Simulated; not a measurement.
Input:

ZrS2:
```
CELL_PARAMETERS angstrom
      3.63504     0.00000     0.00000
     -1.81752     3.14804     0.00000
      0.00000     0.00000     5.71961
ATOMIC_POSITIONS crystal
  Zr 0.00000 0.00000 0.00000
  S  0.66667 0.33333 0.74470
  S  0.33333 0.66667 0.25530
```

This is the PBE+D3(BJ)-relaxed structure.

Question: All from the unnamed program at the PBE+D3(BJ) level (PAW), unless another level is named. Give the Bader charges.

Answer: Zr +2.06, S -1.03 e.

Space group P-3m1 (CdI2 type). The cell was relaxed with PBE+D3(BJ) under the symmetry of its start. The run is not spin-polarised.

Potentials: the later of the program's two PAW sets.
